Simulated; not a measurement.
Relaxed YN (rock salt):

```yaml
crystal:
  lattice:
    - [0.00000, 4.89567, 4.89567]
    - [2.44784, 0.00000, 2.44784]
    - [2.44784, 2.44784, 0.00000]
  atoms:
    - { symbol: N, position: [0.00000, 0.00000, 0.00000] }
    - { symbol: N, position: [0.50000, 0.00000, 0.00000] }
    - { symbol: Y, position: [0.25000, 0.50000, 0.50000] }
    - { symbol: Y, position: [0.75000, 0.50000, 0.50000] }
```

The atoms are displaced by Q × the pattern below (from a DFPT mode at L = (0.5, 0.0, 0.0), largest move 1; Q in Å), at fixed cell. It is one choice among 2 degenerate patterns. (q is in reciprocal vectors of the primitive cell; the cell shown is doubled to hold the pattern.)

| atom | x | y | z |
|---|---|---|---|
| Y3 | -0.285 | 0.520 | -0.805 |
| Y4 | 0.285 | -0.520 | 0.805 |

Atoms not listed stay in place.

The numbers are results of r2SCAN (plane waves to 500 eV, PAW, scalar-relativistic), not measurements. k mesh 6×12×12 (Γ-centred), Fermi-Dirac smearing 0.05 eV. The energy includes the smearing's −TS. YN is run without spin polarisation. YN was relaxed with its symmetry unable to fall. The zero of ΔE is the undisplaced structure.

| Q (Å) | ΔE (meV/cell) |
|---|---|
| -0.1000 | 61.6 |
| -0.0833 | 42.8 |
| -0.0667 | withheld |
| -0.0500 | 15.4 |
| -0.0333 | 6.8 |
| -0.0167 | 1.7 |
| 0.0000 | 0.0 |
| 0.0167 | 1.7 |
| 0.0333 | 6.8 |
| 0.0500 | 15.4 |
| 0.0667 | withheld |
| 0.0833 | 42.8 |
| 0.1000 | 61.6 |

Q: Fit an even polynomial form (powers 2, 4) to the given rows and predict ΔE at Q = -0.0667.

A: Least squares on the 11 given rows: ΔE = (6167)·Q² + (-599.4)·Q⁴, in meV/cell with Q in Å; root-mean-square residual 0.03 meV/cell. At -0.0667 the fit gives 27.4 meV/cell; the calculation gives 27.3 meV/cell, so the interpolation is off by 0.1 (+0.4 %). The quadratic term alone would give 27.4 meV/cell.

(A displaced cell: forces are minus the slopes of the energy, force constants its curvatures, and phonons follow from these.)
